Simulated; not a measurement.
ZrS₂ (CdI2 type)

```
CELL_PARAMETERS angstrom
      3.67430     0.00000     0.00000
     -1.83715     3.18204     0.00000
      0.00000     0.00000     5.86030
ATOMIC_POSITIONS crystal
  Zr 0.00000 0.00000 0.00000
  S  0.33333 0.66667 0.24615
  S  0.66667 0.33333 0.75385
```

In this cell atom 3 (S, nearest neighbour Zr at 2.565 Å; its periodic images, 3.7 Å or more away, move with it) is moved by s along Cartesian [110], unit vector (0.707, 0.707, 0.000); all other atoms and the cell stay fixed.

Computed with r2SCAN+rVV10 (plane waves to 500 eV, PAW, scalar-relativistic). k mesh 8×8×5 (Γ-centred), Fermi-Dirac smearing 0.05 eV. Energies are smeared free energies. Stress and pressure are positive under compression. F∥ is the force on the atom along that direction. F⊥ is the part of the force across the line. ZrS2 is run without spin polarisation. ZrS2 was relaxed with its symmetry unable to fall. ΔE is measured from the undisplaced structure.

| s (Å) | ΔE (eV/cell) | P (GPa) | F∥ (eV/Å) | |F⊥| (eV/Å) |
|---|---|---|---|---|
| -0.510 | 0.843 | 6.6 | 3.861 | 3.072 |
| -0.408 | 0.505 | 4.1 | 2.801 | 1.854 |
| -0.306 | 0.266 | 2.2 | 1.907 | 0.986 |
| -0.204 | 0.111 | 0.9 | 1.156 | 0.415 |
| -0.102 | 0.026 | 0.2 | 0.528 | 0.098 |
| 0.000 | 0.000 | 0.0 | 0.000 | 0.000 |
| 0.102 | 0.023 | 0.2 | -0.449 | 0.089 |
| 0.204 | 0.089 | 0.8 | -0.835 | 0.340 |
| 0.306 | 0.192 | 1.6 | -1.171 | 0.730 |
| 0.408 | 0.327 | 2.7 | -1.460 | 1.237 |
| 0.510 | 0.488 | 3.9 | -1.702 | 1.842 |

Read from the data:

```
Property                                                                                                                                            Result
--------------------------------------------------------  ------------------------------------------------------------------------------------------------
Energy at s = 0.510 Å                                                                                                                         488 meV/cell
Force along the line at s = -0.510 Å                                                                                                             3.86 eV/Å
Symmetry of the curve                                                                                  not even: the negative side lies higher at ±0.510 Å
Shape of the curve                                                                          a single well with its minimum at or next to zero displacement
Force constant k = d²E/ds² at s = 0 (finite differences)                                                                                        4.76 eV/Å²
Harmonic estimate at the end of the scan                  ½ks² = 619 meV/cell against the computed 488 meV/cell, so the well is softer than harmonic there
```

(A displaced cell: forces are minus the slopes of the energy, force constants its curvatures, and phonons follow from these.)
